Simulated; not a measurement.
The relaxed structure here is a generated cell of SiC: the first start was made by a random draw of sites in a space group, and the end was not matched to a known phase here, so it may be hypothetical. Known forms of SiC include space group No. 186, 216.

One stationary structure of SiC. Space group I4/mmm (No. 139). Level of theory: PBE (plane waves to 420 eV, PAW, scalar-relativistic).

Space group I4/mmm (No. 139); a = 4.5362 Å, b = 4.5362 Å, c = 4.6195 Å, α = 90.00°, β = 90.00°, γ = 90.00°

```
atom  site  symmetry       x       y       z
----  ----  --------  ------  ------  ------
C       4e       4mm  0.0000  0.0000  0.3511
Si      4c      mmm.  0.0000  0.5000  0.0000
```
(The calculation used a cell of 4 atoms; values per cell refer to that cell.)

| Item | Value |
|---|---|
| Volume per atom | 11.88 Å³ |
| Density | 2.80 g/cm³ |
| Band gap | zero (metallic) |
| Density of states at the Fermi level | about 0.34 states/eV/atom (0.05 eV Fermi–Dirac broadening, 14×14×14 k-mesh) |
| Shortest distances | C–C 1.38 Å; Si–Si 2.31 Å; C–Si 2.37 Å |
| k-mesh | 14×14×14 |

No spin polarisation in the result.

The run could not lose the symmetry of its start: the end is stationary, and may be a saddle point rather than a minimum.
